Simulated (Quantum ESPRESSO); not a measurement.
Field gradients of LiP(HO)2 from a PBE PAW density (pw.x of a modified build of Quantum ESPRESSO, JTH datasets) with the all-electron reconstruction of Petrilli and co-workers, 30 Ha, k-mesh 5×5×4 through Γ:

```
CELL_PARAMETERS angstrom
      4.74692    -2.75587     0.00000
      4.74692     2.75587     0.00000
     -2.11828     0.00000     6.23973
ATOMIC_POSITIONS crystal
  Li 0.25030 0.74970 0.00000
  Li 0.74970 0.25030 0.00000
  H  0.64309 0.04669 0.41565
  H  0.35691 0.95331 0.58435
  H  0.95331 0.35691 0.58435
  H  0.04669 0.64309 0.41565
  P  0.81046 0.81046 0.27439
  P  0.18954 0.18954 0.72561
  O  0.91684 0.91684 0.14430
  O  0.08316 0.08316 0.85570
  O  0.64362 0.64362 0.15709
  O  0.35638 0.35638 0.84291
```
The geometry is a computed Materials Project entry, not a measured one. It is LiP(HO)2 in C2/m; whether this form has been observed was not checked. Stability against distortions was not tested. Forces on the atoms reach 0.25 eV/Å at this level.

Vzz is the sum of three terms, each taken along its main axis: the smooth valence density, the ions (nucleus and frozen core) with the augmentation charges of all other spheres, and the all-electron minus smooth density in the atom's own sphere. The split hangs on the datasets.  Cores are frozen. Against all-electron runs on small test molecules, this scheme's |Vzz| missed by −3 to +1 % on H, −2 to +6 % on O. P had no test against all-electron runs.

| site | smooth valence density | ions and other spheres | own sphere | Vzz (a.u.) |
|---|---|---|---|---|
| H (atoms 3, 4, 5, 6) | -0.458 | 0.619 | … | … |
| P (atoms 7, 8) | 0.065 | -0.062 | … | … |
| O1 (atoms 9, 10) | -0.319 | 0.545 | … | … |
| O2 (atoms 11, 12) | -0.314 | 0.540 | … | … |

What belongs in the gaps?


- H (atoms 3, 4, 5, 6), own sphere: -0.001
- H (atoms 3, 4, 5, 6), Vzz (a.u.): 0.161
- P (atoms 7, 8), own sphere: 0.071
- P (atoms 7, 8), Vzz (a.u.): 0.075
- O1 (atoms 9, 10), own sphere: 0.598
- O1 (atoms 9, 10), Vzz (a.u.): 0.824
- O2 (atoms 11, 12), own sphere: 0.605
- O2 (atoms 11, 12), Vzz (a.u.): 0.831
